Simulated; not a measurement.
AlBW:
Space group Cmcm (No. 63); a = 3.2001 Å, b = 13.9187 Å, c = 3.1067 Å, α = β = γ = 90.00°

```tsv
atom	site	symmetry	x	y	z
W	4c	m2m	0.0000	0.0903	0.7500
Al	4c	m2m	0.0000	0.6999	0.2500
B	4c	m2m	0.0000	0.5345	0.2500
```
(The calculation used a cell of 6 atoms; values per cell refer to that cell.)

Relaxed at zero pressure with the unnamed program at the r²SCAN level (PAW).

### Question
The volume is raised by 3 % and shape and atoms relax at that volume. What pressure results, and how do the axes share the change?

### Answer
-6.7 GPa; a 1.0 %, b 1.2 %, c 0.9 %; the energy rises by 7 meV/atom.

### Question
Give the new structure.

### Answer

Space group Cmcm (No. 63); a = 3.2307 Å, b = 14.0802 Å, c = 3.1332 Å, α = 90.00°, β = 90.00°, γ = 90.00°

| atom | site | symmetry | x | y | z |
|---|---|---|---|---|---|
| W | 4c | m2m | 0.0000 | 0.0896 | 0.7500 |
| Al | 4c | m2m | 0.0000 | 0.6991 | 0.2500 |
| B | 4c | m2m | 0.0000 | 0.5341 | 0.2500 |

The phase is kept; no other phase was compared at this pressure.

The workflow started from an entry of the Crystallography Open Database (COD, 293 K). Its standing as an ambient phase is unchecked. The r²SCAN relaxation kept the symmetry of its start; its stability against distortions is not shown here. No spin polarisation was allowed. Scalar-relativistic: spin–orbit coupling is off unless named, which matters more the heavier the elements.

Potentials: the later of the program's two PAW sets.
